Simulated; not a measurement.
Mg₂P₂O₇:
Space group C2/m (No. 12); a = 6.4623 Å, b = 8.2882 Å, c = 4.5069 Å, α = γ = 90.00°, β = 103.66°

| atom | site | symmetry | x | y | z |
|---|---|---|---|---|---|
| Mg | 4h | 2 | 0.5000 | 0.1879 | 0.5000 |
| P | 4i | m | 0.2802 | 0.5000 | 0.0935 |
| O | 8j | 1 | 0.2736 | 0.3476 | 0.2797 |
| O | 2a | 2/m | 0.0000 | 0.0000 | 0.0000 |
| O | 4i | m | 0.3811 | 0.0000 | 0.2131 |
(The calculation used a cell of 11 atoms; values per cell refer to that cell.)

Relaxed at zero pressure with r²SCAN (plane waves, PAW).

Q: The volume is raised by 3 % and shape and atoms relax at that volume. What pressure results, and how do the axes share the change?

A: -3.5 GPa; a 1.2 %, b 1.1 %, c 0.9 %; the energy rises by 4 meV/atom.

Q: The gap sampled on the k-mesh is 6.33 eV before. And after?

A: 6.11 eV.

Q: Give the new structure.

A: 
Space group C2/m (No. 12); a = 6.5371 Å, b = 8.3784 Å, c = 4.5468 Å, α = 90.00°, β = 104.03°, γ = 90.00°

```tsv
atom	site	symmetry	x	y	z
Mg	4h	2	0.5000	0.1872	0.5000
P	4i	m	0.2823	0.5000	0.0938
O	8j	1	0.2761	0.3491	0.2793
O	2a	2/m	0.0000	0.0000	0.0000
O	4i	m	0.3796	0.0000	0.2112
```

The phase is kept; no other phase was compared at this pressure.

The workflow started from a Materials Project entry (that database holds measured and hypothetical structures alike); the Crystallography Open Database files this formula in space group No. 12, but the cells were not matched. Whether it is the stable phase at ambient conditions was not checked. Symmetry was held in the r²SCAN relaxation; whether a distortion lowers the energy is not shown.

Potentials: the later of the program's two PAW sets.
